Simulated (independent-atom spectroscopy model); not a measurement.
X-ray reflectivity of Co / ZnO / Si

Model calculation of the specular X-ray reflectivity by Parratt recursion with Névot-Croce roughness and Henke factors; no beam divergence or background; θ is the grazing angle of incidence, not 2θ. Photon energy 6930.3 eV; layers from the top.

```
layer  density (g/cm³)  thickness (nm)  roughness of its top (nm)
   Co              8.8            2.13                        0.3
  ZnO              4.8            20.2                       0.71
   Si             2.33       substrate                       0.85
```

| θ (°) | log₁₀ R |
| --- | --- |
| 0.1 | -0.01 |
| 0.15 | -0.01 |
| 0.2 | -0.01 |
| 0.25 | -0.02 |
| 0.3 | -0.04 |
| 0.35 | -0.12 |
| 0.4 | -0.83 |
| 0.45 | -0.91 |
| 0.5 | -0.99 |
| 0.55 | -1.49 |
| 0.6 | -1.56 |
| 0.65 | -1.45 |
| 0.7 | -1.63 |
| 0.75 | -1.96 |
| 0.8 | -1.99 |
| 0.85 | -1.92 |
| 0.9 | -2.03 |
| 0.95 | -2.29 |
| 1 | -2.40 |
| 1.05 | -2.35 |
| 1.1 | -2.39 |
| 1.15 | -2.58 |
| 1.2 | -2.76 |
| 1.25 | -2.76 |
| 1.3 | -2.76 |
| 1.35 | -2.88 |
| 1.4 | -3.07 |
| 1.45 | -3.16 |
| 1.5 | -3.15 |
| 1.55 | -3.21 |
| 1.6 | -3.36 |
| 1.65 | -3.50 |
| 1.7 | -3.54 |
| 1.75 | -3.57 |
| 1.8 | -3.67 |
| 1.85 | -3.81 |
| 1.9 | -3.88 |
| 1.95 | -3.91 |
| 2 | -3.96 |
| 2.05 | -4.07 |
| 2.1 | -4.16 |
| 2.15 | -4.19 |
| 2.2 | -4.22 |
| 2.25 | -4.29 |
| 2.3 | -4.37 |
| 2.35 | -4.42 |
| 2.4 | -4.45 |
| 2.45 | -4.49 |
| 2.5 | -4.55 |
| 2.55 | -4.60 |
| 2.6 | -4.63 |
| 2.65 | -4.67 |
| 2.7 | -4.71 |
| 2.75 | -4.76 |
| 2.8 | -4.81 |
| 2.85 | -4.84 |
| 2.9 | -4.88 |
| 2.95 | -4.93 |
| 3 | -4.98 |
| 3.05 | -5.02 |

The reflectivity stays below one half from 0.4° on. Away from its ends the grid shows 3 minima deeper than 0.02 in log₁₀ R, and log₁₀ R is -5.0 at 3.05°.
